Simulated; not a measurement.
A starting guess for MoPt:

```yaml
crystal:
  lattice:
    - [2.76023, 0.00000, 0.00000]
    - [0.00000, 2.76023, 0.00000]
    - [0.00000, 0.00000, 3.82549]
  atoms:
    - { symbol: Pt, position: [0.00000, 0.00000, 0.00000] }
    - { symbol: Mo, position: [0.50000, 0.50000, 0.50000] }
```

What pressure does the unnamed program at the r²SCAN level (PAW) find here?

14.1 GPa.

Cell and atoms are relaxed under the start's symmetry. What changes?

The volume grows by 4.0 % and the energy changes by -92 meV/atom; space group P4/mmm. Structure at the end of this first relaxation, on a coarse k-mesh:
```yaml
crystal:
  lattice:
    - [2.71042, 0.00000, 0.00000]
    - [0.00000, 2.71042, 0.00000]
    - [0.00000, 0.00000, 4.12693]
  atoms:
    - { symbol: Pt, position: [0.00000, 0.00000, 0.00000] }
    - { symbol: Mo, position: [0.50000, 0.50000, 0.50000] }
```

The start of the workflow was typed in or built on a structure type; neither database checked (COD, Materials Project) lists it. Its standing as an ambient phase is unchecked. The r²SCAN relaxation kept the symmetry of its start; whether a distortion lowers the energy is not shown. The run is not spin-polarised. Spin–orbit coupling is left out wherever it is not named.

Potentials: the earlier of the program's two PAW sets. The files were generated under PBE; for other functionals the program regenerates the frozen cores, and for LDA and PBEsol the local potential too.
